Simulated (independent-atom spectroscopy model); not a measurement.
X-ray reflectivity of Sc / GaN

Model calculation of the specular X-ray reflectivity by Parratt recursion with Névot-Croce roughness and Henke factors; no beam divergence or background; θ is the grazing angle of incidence, not 2θ. Photon energy 17479.3 eV; layers from the top.

```csv
layer,density (g/cm³),thickness (nm),roughness of its top (nm)
Sc,2.76,2.03,0.68
GaN,6.15,substrate,0.1
```

```tsv
θ (°)	log₁₀ R
0.1	-0.03
0.15	-0.11
0.2	-1.35
0.25	-2.03
0.3	-2.57
0.35	-3.07
0.4	-3.55
0.45	-3.97
0.5	-4.25
0.55	-4.34
0.6	-4.35
0.65	-4.36
0.7	-4.39
0.75	-4.44
0.8	-4.50
0.85	-4.59
0.9	-4.68
0.95	-4.78
1	-4.89
1.05	-5.00
1.1	-5.10
1.15	-5.20
1.2	-5.30
1.25	-5.39
1.3	-5.47
1.35	-5.54
1.4	-5.61
1.45	-5.68
1.5	-5.74
1.55	-5.80
1.6	-5.87
1.65	-5.92
1.7	-5.98
1.75	-6.04
1.8	-6.10
1.85	-6.15
1.9	-6.21
1.95	-6.26
2	-6.31
2.05	-6.36
2.1	-6.41
2.15	-6.46
2.2	-6.51
2.25	-6.56
2.3	-6.61
2.35	-6.66
2.4	-6.70
2.45	-6.75
2.5	-6.79
2.55	-6.84
2.6	-6.88
2.65	-6.93
2.7	-6.97
2.75	-7.01
2.8	-7.06
2.85	-7.10
2.9	-7.14
2.95	-7.18
3	-7.23
3.05	-7.27
```

The reflectivity stays below one half from 0.2° on. Away from its ends the grid shows no minima deeper than 0.02 in log₁₀ R, and log₁₀ R is -7.3 at 3.05°.
